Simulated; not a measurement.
# Trial structures of CsBS₂

CsBS₂ was placed in 7 structures, taken from a database of computed structures, borrowed from other compounds or built from prototypes, and relaxed with PBEsol and then r2SCAN+rVV10, symmetry kept. Energies are static, from a final single point; gaps are the least over its mesh and special points. Computed values for non-magnetic cells; some structures come from databases, others from prototypes and may be hypothetical.

```
                       start   ends in  volume (Å³/atom)  energy, r2SCAN+rVV10 (meV/atom)  gap, r2SCAN+rVV10 (eV)    shaken (PBEsol)
database cell Immm (8 atoms)      Immm             29.59                                0                    2.87       falls 21 meV
       LiGaO2 type (No. 166)      R-3m             19.19                             1014                    0.71      falls 591 meV
       AlCuO2 type (No. 166)      R-3m             42.57                               94                    4.13  returns (8 atoms)
       RbScO2 type (No. 194)  P6_3/mmc             19.20                             1012                    0.93      falls 591 meV
       MgZrN2 type (No. 141)  I4_1/amd             33.00                              168                    3.56      falls 118 meV
       CaCeN2 type (No. 123)    P4/mmm             27.26                             2200                    0.02     falls 1959 meV
       GaCuS2 type (No. 122)     I-42d             21.46                              271                    2.69  returns (8 atoms)
```
Energies count from the lowest cell; the last column tells what a randomly displaced small cell does when relaxed without symmetry, which tests only the distortions that fit it.

Of the symmetric cells the lowest is the one started from database cell Immm (8 atoms), which ends in Immm (No. 71), 94 meV an atom below the next (AlCuO2 type (No. 166)). With PBEsol alone and the shaken cells counted, the lowest of the cells computed is the shaken one from database cell Immm (8 atoms) (P-1), about 21 meV an atom below the lowest symmetric cell, that from database cell Immm (8 atoms). Other structures, not tried here, could lie lower.

The cells shaken are PBEsol's, whose volumes can differ from those tabled by ten per cent. The falls are PBEsol's, in meV an atom on the shaken cell's own mesh; a cell that falls isn't a minimum, and its place in the table may change once it distorts.

The cells in order of energy (the first three):
- database cell Immm (8 atoms): Immm, 29.59 Å³ an atom. Cs has 9 S at 3.43–3.79 Å; B has 3 S at 1.73–1.86 Å; S has 1 B at 1.73 Å and 5 Cs at 3.43–3.79 Å; S has 2 B at 1.86 Å and 4 Cs at 3.70 Å.
- AlCuO2 type (No. 166): R-3m, 42.57 Å³ an atom. Around Cs lie 6 S at 3.56 Å; around B lie 2 S at 1.67 Å; around S lie 1 B at 1.67 Å and 3 Cs at 3.56 Å.
- MgZrN2 type (No. 141): I4_1/amd, 33.00 Å³ an atom. Cs has 6 S at 3.40–3.71 Å; B has 2 S at 1.67 Å; S has 1 B at 1.67 Å and 3 Cs at 3.40–3.71 Å.

The lowest symmetric cell:
```
CELL_PARAMETERS angstrom
-2.17239 3.07206 8.86723
2.17239 -3.07206 8.86723
2.17239 3.07206 -8.86723
ATOMIC_POSITIONS crystal
Cs 0.35899 0.85899 0.50000
Cs 0.64101 0.14101 0.50000
B 0.93218 0.43218 0.50000
B 0.06782 0.56782 0.50000
S 0.83443 0.33443 0.50000
S 0.16557 0.66557 0.50000
S 0.76829 0.50000 0.26829
S 0.23171 0.50000 0.73171
```

Spin-orbit coupling is left out.

For some runs the program warns that the potential is rough where the density is thin, which bears on the empty states there.

Wall times with 4 to 8 atoms in the input: r2SCAN+rVV10 single point (7 runs), 12 to 46 s each; r2SCAN+rVV10 relaxation (7 runs), 35 s to 2.5 min each; PBEsol relaxation (14 runs), 20 s to 12 min each. They ran on 2 to 4 threads of various Arm Neoverse processors. Launch command of the longest: `dft run input.yaml --threads 4 --pin off --max-ram 4608MiB --backend cpu --events-out ev --progress --plain --runs-dir out`. This isn't a like-for-like benchmark. The hosts were shared, and the program was a development build.
